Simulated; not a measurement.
A run. Input:

Input:
```yaml
crystal:
  lattice:
    - [3.4920594472, -2.0737212584, 0.0]
    - [3.4920594472, 2.0737212584, 0.0]
    - [0.0, 0.0, 8.5779097596]
  atoms:
    - { symbol: Br, position: [0.6509732388, 0.3490267612, 0.3808718103] }
    - { symbol: Br, position: [0.8490267612, 0.1509732388, 0.8808718103] }
    - { symbol: Br, position: [0.1509732388, 0.8490267612, 0.1191281897] }
    - { symbol: Br, position: [0.3490267612, 0.6509732388, 0.6191281897] }
kpoints:
  mp_grid: { grid: [8, 8, 4] }
  band_path:
    path:
      - [[0.0, 0.0, 0.0], [0.5, 0.5, 0.0], [0.3381612038, 0.6618387962, 0.0]]  # Γ-Y-F_0
      - [[-0.3381612038, 0.3381612038, 0.0], [0.0, 0.0, 0.0], [0.0, 0.0, 0.5], [-0.3381612038, 0.3381612038, 0.5]]  # Δ_0-Γ-Z-B_0
      - [[0.3381612038, 0.6618387962, 0.5], [0.5, 0.5, 0.5], [0.5, 0.5, 0.0]]  # G_0-T-Y
      - [[0.0, 0.0, 0.0], [0.0, 0.5, 0.0], [0.0, 0.5, 0.5], [0.0, 0.0, 0.5], [0.5, 0.5, 0.5]]  # Γ-S-R-Z-T
      - [VBM, CBM]
    npoints: 10
basis: { xc_grid: 2 }
hamiltonian:
  xc: pbe
  dispersion: d3bj
  pseudopotentials: { kind: paw }
scf:
  n_extra_bands: 8
  convergence: { dr2_threshold: 0.0000000001 }
  occupations: { method: fixed }
checkpoint: { write: static.run }
output:
  forces: true
  stress: true
  eigenvalues: true
  cutoff_correction: 700 eV
  dos:
    e_range: [-15.0, 12.0]
    de: 0.05
    nscf_kmesh: { grid: [12, 12, 5] }
    projected: { site_lists: { cell: [Br] } }
```

Output (shortened):

```
Pseudopotential: Br, paw, valence charge 7
Functional definition: PBE
Crystal: 4 atoms, lattice volume = 124.235 Å³
Basis set: ecut = 420 eV, 2409 PW (Γ), exchange–correlation on 60×60×120 points (8 copies of the dense FFT grid, shifted against one another)
Bands: 22, of which v1, the nominal top of the filled ones, is band 14 counted from 1 (13 counted from 0)
Symmetry: 8 space group operations
Space group: Cmce (ITA 64), of the structure as read, at distance tolerance 5.0e-5 Å
k-points: 63 of 256
SCF iter   1: F=—  HF=-11133.545870 eV  |F-HF|=—  |Δ(HF+E_count)|=         —  Δρ=1.29e-3  dr2=1.93e-3  ethr=1.77e-3  ⟨swp⟩=5.0  Hψ=6057  notcnv=0  defer=378
preconditioner: auto → Resta (q_TF=auto, 2.128 Å⁻¹)
SCF iter   2: F=—  HF=-11133.547187 eV  |F-HF|=—  |Δ(HF+E_count)|=   1.32e-3  Δρ=6.66e-4  dr2=4.59e-4  ethr=6.88e-6  ⟨swp⟩=2.3  Hψ=3035  notcnv=0  defer=378
SCF iter   3: F=—  HF=-11133.547455 eV  |F-HF|=—  |Δ(HF+E_count)|=   2.68e-4  Δρ=1.31e-4  dr2=1.89e-5  ethr=1.64e-6  ⟨swp⟩=2.0  Hψ=1959  notcnv=0  defer=378
SCF iter   4: F=—  HF=-11133.547437 eV  |F-HF|=—  |Δ(HF+E_count)|=   1.77e-5  Δρ=4.28e-5  dr2=2.31e-6  ethr=6.74e-8  ⟨swp⟩=2.2  Hψ=2012  notcnv=0  defer=378
SCF iter   5: F=—  HF=-11133.547439 eV  |F-HF|=—  |Δ(HF+E_count)|=   2.19e-6  Δρ=1.05e-5  dr2=1.49e-7  ethr=8.25e-9  ⟨swp⟩=2.0  Hψ=1860  notcnv=0  defer=345
SCF iter   6: F=—  HF=-11133.547439 eV  |F-HF|=—  |Δ(HF+E_count)|=   1.75e-7  Δρ=1.25e-6  dr2=3.14e-9  ethr=5.34e-10  ⟨swp⟩=2.1  Hψ=2057  notcnv=0  defer=345
SCF iter   7: F=—  HF=-11133.547439 eV  |F-HF|=—  |Δ(HF+E_count)|=   4.74e-9  Δρ=3.59e-7  dr2=1.82e-10  ethr=1.12e-11  ⟨swp⟩=2.0  Hψ=1880  notcnv=0  defer=346
SCF iter   8: F=-11133.547439 eV  HF=-11133.547439 eV  |F-HF|=7.28e-12  |Δ(HF+E_count)|=  1.89e-10  Δρ=7.21e-8  dr2=6.24e-12  ethr=1.00e-12  ⟨swp⟩=12.3  Hψ=9415  notcnv=0
SCF 1 converged in 8 iterations: F = -11133.547439 eV  dr2 = 6.24e-12
NSCF: frozen V_eff on 52 k-points
NSCF: frozen V_eff on 52 k-points
NSCF: frozen V_eff on 52 k-points
NSCF: frozen V_eff on 52 k-points
NSCF: frozen V_eff on 52 k-points
NSCF: frozen V_eff on 6 k-points
NSCF: frozen V_eff on 17 k-points
NSCF: frozen V_eff on 31 k-points
NSCF: frozen V_eff on 8 k-points
NSCF: frozen V_eff on 20 k-points
NSCF: frozen V_eff on 7 k-points
NSCF: frozen V_eff on 12 k-points
NSCF: frozen V_eff on 18 k-points
NSCF: frozen V_eff on 3 k-points
NSCF: frozen V_eff on 125 k-points
NSCF: frozen V_eff on 129 k-points
SCF converged after 8 iterations
Free energy (F): -11133.547439 eV
Harris-Foulkes:  -11133.547439 eV  (|F-HF|=7.28e-12)
Internal energy: -11133.547439 eV  (E = F + TS)
E sigma→0 (E₀):  -11133.547439 eV
Estimated correction to a cutoff of 700 eV: -0.002898 eV
Fermi energy:    2.478456 eV
--- Per-component energies (eV) ---
  E_band       = -90.229535
  E_kinetic    = 526.585123
  E_local      = -871.037224  (includes V_loc(G=0)·N_el)
  E_nonlocal   = 281.296517
  E_hartree    = 213.744787
  E_xc         = -1051.666923
  E_vxc        = -406.538142  (∫ρ·V_xc dr)
  E_paw        = -8988.145920  (= ΣΔE_a)
  E_vpaw       = -48.025367  (= ΣTr[D̂ρ^β])
  E_aug_tail   = 0.000000  (compensation charges beyond the density's cutoff)
  E_ewald      = -1243.395920
  E_disp       = -0.927878  (pairwise vdW)
  E_smearing   =  0.000000  (= −TS)
  E_closure    = 0.000000  (closes the sum)
  Σ components = -11133.547439   (vs F -11133.547439, Δ=0.00e0)
  [band-id]    e_kinetic+e_local+e_nonlocal+2·e_hartree+e_vxc+e_vpaw+e_augmentation_tail = -90.229519   (vs E_band -90.229535, Δ=1.54e-5)
--- Forces (eV/Å), atoms counted from 1 ---
  atom   1  Br     0.00000000     0.00012595     0.00018399
  atom   2  Br     0.00000000    -0.00012595     0.00018399
  atom   3  Br     0.00000000     0.00012595    -0.00018399
  atom   4  Br     0.00000000    -0.00012595    -0.00018399
  max |Σ_I F_I| component: 2.08e-17 eV/Å
--- Stress (GPa, compression-positive) ---
        0.002597       0.000000       0.000000
        0.000000      -0.001648       0.000000
        0.000000       0.000000       0.002627
  P = ⅓ Tr σ = 0.0012 GPa (0.012 kbar)
--- Band table (eV; the first three rows and the last of 63) ---
  k-point 0: bands = ["-13.4502", "-12.7695", "-11.3263", "-10.0831", "-2.6508", "-1.1230", "0.3642", "0.5699", "0.6641", "1.0454", "1.0606", "1.8792", "2.0430", "2.4785", "3.8429", "4.7606", "8.4208", "9.2435", "9.3050", "10.9241", "11.9165", "12.5685"]
  k-point 1: bands = ["-13.3801", "-12.9198", "-11.1021", "-10.2454", "-2.4641", "-1.4287", "0.4658", "0.7091", "0.8473", "0.9683", "0.9826", "1.7400", "2.1272", "2.4282", "3.8735", "4.5210", "8.6402", "9.2799", "9.5995", "10.7654", "11.8866", "12.2133"]
  k-point 2: bands = ["-13.1835", "-13.1835", "-10.6492", "-10.6492", "-1.9905", "-1.9905", "0.7127", "0.7127", "0.8311", "0.8311", "1.3633", "1.3633", "2.2929", "2.2929", "4.0992", "4.0992", "9.0582", "9.0582", "10.2889", "10.2889", "11.9364", "11.9364"]
  k-point 62: bands = ["-12.9728", "-12.9728", "-10.5408", "-10.5408", "-1.9634", "-1.9634", "-1.0478", "-1.0478", "0.4864", "0.4864", "1.2028", "1.2028", "1.5008", "1.5008", "4.0150", "4.0150", "10.3626", "10.3626", "11.3968", "11.3968", "11.8050", "11.8050"]…
```

Cost: very roughly 90 core-seconds on shared cores.

Symmetry was held in the PBE+D3(BJ) relaxation. The substance is a gas or liquid at ambient conditions; this is its low-temperature solid. Spin–orbit coupling is left out wherever it is not named.

Potentials: the later of the program's two PAW sets.

The program is a plane-wave DFT code.
